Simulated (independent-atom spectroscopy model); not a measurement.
Monte Carlo simulation with 6000 electron tracks, free-atom Dirac elastic cross sections and the Joy-Luo stopping power; no straggling, secondaries or channelling. Densities come from database cells, mostly DFT-relaxed, and some compounds are hypothetical. Beam energy 25 keV, normal incidence.

**Question.** Which material comes closest to a target of 2600 for depth holding 99 % of tracks (nm)?
A. SrP₂ (3.378 g/cm³)
B. Ba₃Cr₂O₈ (5.227 g/cm³)
C. Nd₅Co₂ (7.347 g/cm³)
D. PW₃ (16.238 g/cm³)
E. ZnCu₂ (8.783 g/cm³)

**Answer.** B. The values are PW₃ 860; ZnCu₂ 1500; Nd₅Co₂ 1800; Ba₃Cr₂O₈ 2600; SrP₂ 4000.

Cost: 5 timed runs behind this (inputs of 3 to 18 atoms) needed 1 to 1.8 s of wall time each (median 1.4 s), on one thread of Intel Xeon at 2.6 GHz (Ice Lake). The hosts were shared, so the times are rough.
